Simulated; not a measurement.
MnI2 (CdI2 type, space group No. 164) at seven volumes, plane-wave PAW r²SCAN+D4, shape and atoms relaxed at each. One row is withheld.

| V (Å³/atom) | P (GPa) | gap on the k-mesh (eV) |
|---|---|---|
| 31.024 | 2.21 | 1.78 |
| 32.046 | 1.27 | 1.89 |
| 33.069 | 0.54 | 1.98 |
| 34.092 | 0.00 | 2.05 |
| 35.115 | -0.41 | 2.11 |
| 36.137 | -0.62 | 2.15 |
| 37.160 | ? | ? |

Task: Fit the shown pressures and predict the withheld one.

Result: Third-order Birch–Murnaghan: P = (3/2)B₀(x^(7/2) − x^(5/2))[1 + (3/4)(B′ − 4)(x − 1)] with x = (V₀/V)^(2/3). Least squares on the six rows gives V₀ = 34.095 Å³/atom, B₀ = 14.98 GPa, B′ = 10.14. At V = 37.160, x = 0.9442 and P = -0.81 GPa. The run itself gave -0.75 GPa.

Task: Do the same for the gap.

Result: A parabola in y = ln(V/V₀) gives E_g = 2.05 + (2.1)y + (-8)y² eV; at y = 0.0861 that is 2.18 eV. The run gave 2.18 eV.

Space group P-3m1 (CdI2 type). The workflow started from a Materials Project entry (that database holds measured and hypothetical structures alike); the Crystallography Open Database files this formula in space group No. 164, but the cells were not matched. Whether it is the stable phase at ambient conditions was not checked. The cell was relaxed with r²SCAN+D4 under the symmetry of its start; its stability against distortions is not shown here. Magnetic state: ferromagnetic, chosen from 5 collinear starts compared on coarse meshes (ties went to the first, and starts can fall back to one state), not a proven ground state. Other orbital occupations within this spin state were not tried. No Hubbard U is applied. Spin–orbit coupling is left out wherever it is not named.

Potentials: the later of the program's two PAW sets.
